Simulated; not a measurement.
Li₂O₂ in space group P6_3/mmc (No. 194; Li on 2a, Li on 2c, O on 4f) at seven volumes, HSE06 in a plane-wave PAW code, shape and atoms relaxed at each. One row is withheld.

```csv
V (Å³/atom),P (GPa),gap on the k-mesh (eV)
7.286,9.06,4.92
7.526,5.54,4.84
7.766,2.56,4.76
8.006,0.00,4.68
8.246,-2.17,4.60
8.486,?,?
8.727,-5.63,4.44
```

Question: Fit the shown pressures and predict the withheld one.

Answer: Third-order Birch–Murnaghan: P = (3/2)B₀(x^(7/2) − x^(5/2))[1 + (3/4)(B′ − 4)(x − 1)] with x = (V₀/V)^(2/3). Least squares on the six rows gives V₀ = 8.006 Å³/atom, B₀ = 78.50 GPa, B′ = 4.27. At V = 8.486, x = 0.9619 and P = -4.04 GPa. The run itself gave -4.04 GPa.

Question: Do the same for the gap.

Answer: A parabola in y = ln(V/V₀) gives E_g = 4.68 + (-2.7)y + (-1)y² eV; at y = 0.0582 that is 4.52 eV. The run gave 4.52 eV.

The first step of the workflow began from a Materials Project structure, measured or hypothetical; the Crystallography Open Database files this formula in space group No. 194, but the cells were not matched. Its standing as an ambient phase is unchecked. The HSE06 relaxation kept the symmetry of its start; its stability against distortions is not shown here.

Potentials: the later of the program's two PAW sets.
